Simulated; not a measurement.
CsV2O5 in space group Pmmn (No. 59; Pearson symbol oP16) under volume change, DFT-PBE+D3(BJ) with PAW potentials, shape and atoms relaxed at each volume.

```
V (Å³/atom)  E − E(relaxed) (meV/atom)     P (GPa)  gap on the k-mesh (eV)
-----------  -------------------------  ----------  ----------------------
15.185                      (withheld)  (withheld)              (withheld)
15.686                             6.2        2.11                    0.41
16.186                      (withheld)  (withheld)              (withheld)
16.687                             0.0        0.00                    0.43
17.187                             1.4       -0.90                    0.43
17.688                             5.4       -1.68                    0.43
18.189                            11.7       -2.34                    0.43
```

Complete the blanks.


- 16.186, E − E(relaxed) (meV/atom): 1.5
- 16.186, P (GPa): 0.99
- 16.186, gap on the k-mesh (eV): 0.43
- 15.185, E − E(relaxed) (meV/atom): 14.7
- 15.185, P (GPa): 3.37
- 15.185, gap on the k-mesh (eV): 0.38

What does a third-order Birch–Murnaghan fit give for V₀, B₀ and B′?

V₀ = 16.68 Å³/atom, B₀ = 31.1 GPa, B′ = 3.1.

The cell is a constructed one: V2O5 intercalated with Cs, two Cs atoms a cell; neither database checked (COD, Materials Project) lists it. COD files the formula under space group No. 14. Its standing as an ambient phase is unchecked. The PBE+D3(BJ) relaxation kept the symmetry of its start; whether a distortion lowers the energy is not shown. Magnetic state: ferromagnetic, chosen from 3 collinear starts compared on coarse meshes (ties went to the first, and starts can fall back to one state), not a proven ground state. No Hubbard U is applied. Scalar-relativistic: spin–orbit coupling is off unless named, which matters more the heavier the elements.

Potentials: the later of the program's two PAW sets.
